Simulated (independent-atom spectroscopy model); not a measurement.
Calculated: angle-resolved photoelectron peak ratio of a uniform film on a substrate, with effective attenuation lengths from TPP-2M inelastic mean free paths (nominal band gaps) corrected for elastic scattering by the single-scattering albedo, Dirac-Hartree-Slater cross sections, magic-angle geometry in the dipole approximation. Angles are from the surface normal. Film La (6.06 g/cm³) on SrTiO₃ (5.12 g/cm³), photon energy 1486.7 eV, peaks La 3d5/2 (film) and O 1s (substrate).

Attenuation lengths: 1.18 nm for the film peak in the film, 1.59 nm for the substrate peak in the film and 1.58 nm in the substrate.

Question: The model is R = R∞·[1 − exp(−d/(L_f cos θ))]/exp(−d/(L_s cos θ)), with L_f and L_s the lengths of the film and substrate peaks in the film, and R∞ = 3.654 the ratio of the two bulk signals. How thick is the film?

```
emission angle (°)  film/substrate ratio
                 0                  8.86
                10                  9.07
                20                  9.77
                30                  11.2
                40                  13.8
                45                  16.0
                50                  19.2
                55                  24.4
```

Answer: d = 1.8 nm. At normal emission 1 − exp(−d/L_f) = 0.783 and exp(−d/L_s) = 0.323, which gives R ≈ 8.86.
